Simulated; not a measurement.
This cell of TaC (rock salt) is off equilibrium:

```
CELL_PARAMETERS angstrom
      0.00000     4.47589     4.47589
      2.23794     0.00000     2.23794
      2.23794     2.23794     0.00000
ATOMIC_POSITIONS crystal
  C  0.00000 0.00000 0.00000
  C  0.50000 0.00000 0.00000
  Ta 0.30418 0.46388 0.46388
  Ta 0.69582 0.53612 0.53612
```

Level of theory: PBE (plane waves to 420 eV, PAW, scalar-relativistic). k mesh 9×18×18 (Γ-centred), Fermi-Dirac smearing 0.05 eV. Compression counts positive. With partly filled bands, energies and forces of such displacements shift with the k mesh and the smearing. Spin-orbit coupling is left out, though Ta is heavy. TaC is run without spin polarisation. TaC was relaxed with its symmetry unable to fall. The PAW data are the program's earlier set.

**Question.** Predict the force on every atom, in eV/Å.

**Answer.** 
```csv
atom,Fx,Fy,Fz
C1,0.000,0.000,0.000
C2,0.000,0.000,0.000
Ta3,5.164,-5.164,-5.164
Ta4,-5.164,5.164,5.164
```

**Question.** Give the stress tensor in GPa and the pressure.

**Answer.** 
```
   22.9     -0.4     -0.4
   -0.4     22.9      0.4
   -0.4      0.4     22.9
```
The pressure, a third of the trace, is 22.9 GPa.

(For displaced atoms, the force is minus the slope of the energy, and its curvature is a force constant, which sets phonon frequencies.)
